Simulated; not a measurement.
### Question
BaTiO₃ in space group P6_3/mmc (No. 194; Ba on 2d, Ti on 2a, O on 6h) is relaxed with the unnamed program at the PBE level (PAW). What lattice parameters of the conventional cell result?

### Answer
a = 5.830 Å, c = 5.093 Å.

### Question
Give the free coordinates with the occupied sites.

### Answer
In one choice of origin and axes:

```json
[
 {"atom": "Ba", "site": "2d", "symmetry": "-6m2", "x": "0.6667", "y": "0.3333", "z": "0.2500"},
 {"atom": "Ti", "site": "2a", "symmetry": "-3m.", "x": "0.0000", "y": "0.0000", "z": "0.0000"},
 {"atom": "O", "site": "6h", "symmetry": "mm2", "x": "0.1500", "y": "0.2999", "z": "0.2500"}
]
```

### Question
Is it a metal or does it have a gap at this level?

### Answer
A gap of 1.72 eV, direct.

The cell is a constructed one: a structure type filled with these elements; the Crystallography Open Database files this formula in space group No. 194, but the cells were not matched. It is not the phase usual at ambient conditions (space group No. 99). The PBE relaxation kept the symmetry of its start; its stability against distortions is not shown here. No spin polarisation was allowed. Scalar-relativistic: spin–orbit coupling is off unless named, which matters more the heavier the elements.

Potentials: the later of the program's two PAW sets.
